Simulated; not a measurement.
CaF₂:
```
CaF2
1.0
    5.90341     0.00000     0.00000
    0.00000     3.56420     0.00000
    0.00000     0.00000     6.95220
Ca F
4 8
Direct
  0.25052   0.25000   0.89165
  0.74948   0.75000   0.10835
  0.24948   0.75000   0.39165
  0.75052   0.25000   0.60835
  0.48171   0.25000   0.16272
  0.51829   0.75000   0.83728
  0.01829   0.75000   0.66272
  0.98171   0.25000   0.33728
  0.64204   0.75000   0.42429
  0.35796   0.25000   0.57571
  0.85796   0.25000   0.92429
  0.14204   0.75000   0.07571
```

Relaxed with PBEsol.

Question: Decompose the optical modes at the zone centre into irreducible representations, and say which are infrared and Raman allowed.

Answer: Point group mmm: Γ_opt = 6Ag + 3Au + 3B1g + 5B1u + 6B2g + 2B2u + 3B3g + 5B3u. Infrared: B1u, B2u, B3u. Raman: Ag, B1g, B2g, B3g.

Question: Assign frequencies (DFPT, PBEsol (plane waves, PAW); without the LO–TO term).

Answer: Au 85, B1u 105, B3u 124, Ag 130, B3g 130, B1g 151, B2u 196, B2g 198, Au 199, Ag 213, B1g 213, Ag 216, B3g 233, B1u 234, B3u 240, Ag 241, B1u 255, B2g 263, B3u 276, B2g 285, Au 293, B3u 306, B2u 312, B2g 312, Ag 337, B3g 338, Ag 340, B1u 343, B1g 345, B2g 347, B1u 362, B2g 386, B3u 417 cm⁻¹.

Subscripts of B labels follow the axes of the standard setting.

Space group Pnma. The workflow started from a Materials Project entry (that database holds measured and hypothetical structures alike); the Crystallography Open Database copy checked does not list it. It is not the phase usual at ambient conditions (space group No. 225). The cell was relaxed with PBEsol under the symmetry of its start; its stability against distortions is not shown here.

Potentials: the earlier of the program's two PAW sets. The files were generated under PBE; for other functionals the program regenerates the frozen cores, and for LDA and PBEsol the local potential too.
